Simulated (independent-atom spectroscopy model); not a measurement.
**BaSrNdSbO₆: neutron scattering length density**

Material: BaSrNdSbO₆, density 6.186 g/cm³ (from a DFT-relaxed cell). Computed from tabulated neutron scattering lengths and cross sections; absorption goes as the wavelength, and magnetic scattering is left out.

Wavelength 4.75 Å.

```
Scattering length density                                : 3.82 × 10⁻⁶ Å⁻²
Critical q                                               : 0.0139 Å⁻¹
Absorption coefficient                                   : 0.969 cm⁻¹
Incoherent coefficient                                   : 0.0597 cm⁻¹
N × coherent cross section (no crystal structure)        : 0.293 cm⁻¹
1/e length, absorption and incoherent                    : 9.72 mm
X-ray scattering length density at Cu Kα (rₑNΣf₁, Henke) : 44.5 × 10⁻⁶ Å⁻²
```
